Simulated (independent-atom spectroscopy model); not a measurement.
**X-ray reflectivity of Ga₂O₃ / TiN / ZrN / SiC**

Simulated: specular X-ray reflectivity by Parratt recursion with Névot-Croce roughness and Henke factors; no beam divergence or background; θ is the grazing angle of incidence, not 2θ. Photon energy 8047.8 eV; layers from the top.

| layer | density (g/cm³) | thickness (nm) | roughness of its top (nm) |
| --- | --- | --- | --- |
| Ga₂O₃ | 5.49 | 49.6 | 0.88 |
| TiN | 4.61 | 39.6 | 0.23 |
| ZrN | 6.46 | 9.26 | 0.9 |
| SiC | 3.21 | substrate | 0.64 |

(θ (°), log₁₀ R): (0.060, 0.00), (0.070, 0.00), (0.080, 0.00), (0.090, -0.01), (0.100, -0.01), (0.110, -0.01), (0.120, -0.01), (0.130, -0.01), (0.140, -0.01), (0.150, -0.01), (0.160, -0.01), (0.170, -0.01), (0.180, -0.01), (0.190, -0.01), (0.200, -0.01), (0.210, -0.02), (0.220, -0.02), (0.230, -0.02), (0.240, -0.02), (0.250, -0.02), (0.260, -0.03), (0.270, -0.03), (0.280, -0.03), (0.290, -0.04), (0.300, -0.05), (0.310, -0.07), (0.320, -0.14), (0.330, -0.49), (0.340, -0.69), (0.350, -0.55), (0.360, -1.18), (0.370, -0.88), (0.380, -0.98), (0.390, -1.31), (0.400, -0.94), (0.410, -1.44), (0.420, -1.67), (0.430, -1.12), (0.440, -1.42), (0.450, -1.92)

The reflectivity stays below one half from 0.33° on. Away from its ends the grid shows 4 minima deeper than 0.02 in log₁₀ R, and log₁₀ R is -1.9 at 0.45°.
